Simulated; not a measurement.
propene on the (110) surface of Li, space group Im-3m (No. 229) (top face towards +c; held atoms: 1, 2, 3, 4, 5, 6, 7, 8, 9), one molecule per 70.4 Å². Starting structure (flat, lowest atom H over a hollow Li-Li-Li site; the molecule's atoms stand last):

```xyz
36
Lattice="8.6387 0.0000 0.0000 -2.8796 8.1447 0.0000 0.0000 0.0000 24.5156" Properties=species:S:1:pos:R:3 pbc="T T T"
Li    0.9599    1.3574    8.0000
Li    0.0000    4.0723    8.0000
Li   -0.9599    6.7872    8.0000
Li    3.8394    1.3574    8.0000
Li    2.8796    4.0723    8.0000
Li    1.9197    6.7872    8.0000
Li    6.7190    1.3574    8.0000
Li    5.7592    4.0723    8.0000
Li    4.7993    6.7872    8.0000
Li    1.9197    2.7149   10.3103
Li    0.9599    5.4298   10.3103
Li    2.8796    0.0000   10.3103
Li    4.7993    2.7149   10.3103
Li    3.8394    5.4298   10.3103
Li    5.7592    0.0000   10.3103
Li   -0.9599    2.7149   10.3103
Li   -1.9197    5.4298   10.3103
Li    0.0000    0.0000   10.3103
Li    2.8796    4.0723   12.6138
Li    1.9197    6.7872   12.6138
Li    3.8394    1.3574   12.6138
Li    5.7592    4.0723   12.6138
Li    4.7993    6.7872   12.6138
Li    6.7190    1.3574   12.6138
Li    0.0000    4.0723   12.6138
Li   -0.9599    6.7872   12.6138
Li    0.9599    1.3574   12.6138
C     4.6312    0.0364   15.1704
C     3.1742    0.3810   15.1704
C     2.7655    1.6517   15.1704
H     4.7549   -1.0668   15.1704
H     5.1193    0.4525   14.2638
H     5.1193    0.4525   16.0771
H     2.4378   -0.4172   15.1704
H     3.4815    2.4683   15.1704
H     1.7048    1.8812   15.1704
```

All numbers below come from DFT PBE+D3(BJ), scalar-relativistic, plane waves, PAW. Plane waves to 420 eV, a k mesh through Γ of 3×3×1 on the computed 36-atom cell and Gaussian smearing (0.10 eV); no spin polarisation. A dipole correction removes the field between periodic images along c.

E_ads is per molecule, from the clean relaxed slab and the free relaxed molecule; negative means bound; no zero-point or thermal terms, forces under 0.04 eV/Å, and the free molecule is spin-polarised where open-shell. Heights count from the highest slab atom.

Task: How strongly does it adsorb?

Result: -0.91 eV.

Task: Does the molecule survive, and how close does it come to the surface?

Result: It stays whole. Its lowest atom lies 1.19 Å over the highest slab atom; shortest contacts H–Li 1.98 Å, C–Li 2.05 Å, C–Li 2.06 Å.

Task: How do the dipole along +c and the top face's work function change?

Result: The dipole changes by +0.124 e·Å a cell, the work function by -0.28 eV.

Each end is the local minimum that its start leads to.

Wall times, where recorded: PBE+D3(BJ) cell relaxation, 1.9 s on one thread; PBE+D3(BJ) single point (3 runs, 9 to 36 atoms), 2.2 to 8.2 s each on 4 threads; PBE+D3(BJ) relaxation (5 runs, 9 to 36 atoms), 48 s to 7.3 min each on 2 to 4 threads. They ran on various AMD EPYC, Arm Neoverse and Intel Xeon processors. Launch command of the longest: `dft run input.yaml --threads 4 --pin off --max-ram 12288MiB --backend cpu --events-out ev --progress --plain --runs-dir out`. Each time covers all that its run computed. The hosts were shared, so the times are rough. The program was a development build.
